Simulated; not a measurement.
A starting guess for SrVO3:

```xyz
5
Lattice="3.8205 0.0000 0.0000 0.0000 3.8205 0.0000 0.0000 0.0000 3.8205" Properties=species:S:1:pos:R:3 pbc="T T T"
Sr     0.0000     0.0000     0.0000
V      1.9102     1.9102     1.9102
O      0.0000     1.9102     1.9102
O      1.9102     1.9102     0.0000
O      1.9102     0.0000     1.9102
```
Starting moments (μB, in the order of the atoms Sr V O O O): 0.0 2.0 0.0 0.0 0.0.

### Question
What pressure does PBE (plane waves, PAW) find here?

### Answer
6.0 GPa.

### Question
Cell and atoms are relaxed under the start's symmetry. What changes?

### Answer
The volume grows by 3.2 % and the energy changes by -6 meV/atom; space group Pm-3m. Structure at the end of this first relaxation, on a coarse k-mesh:
```xyz
5
Lattice="3.8602 0.0000 0.0000 0.0000 3.8602 0.0000 0.0000 0.0000 3.8602" Properties=species:S:1:pos:R:3 pbc="T T T"
Sr     0.0000     0.0000     0.0000
V      1.9301     1.9301     1.9301
O      0.0000     1.9301     1.9301
O      1.9301     1.9301     0.0000
O      1.9301     0.0000     1.9301
```

The cell was relaxed with PBE under the symmetry of its start. The run began spin-polarised with 2 μB on V and ended with a total moment of 0.5 μB per cell, which is not proven to be the lowest magnetic state. No Hubbard U is applied.

Potentials: the later of the program's two PAW sets.
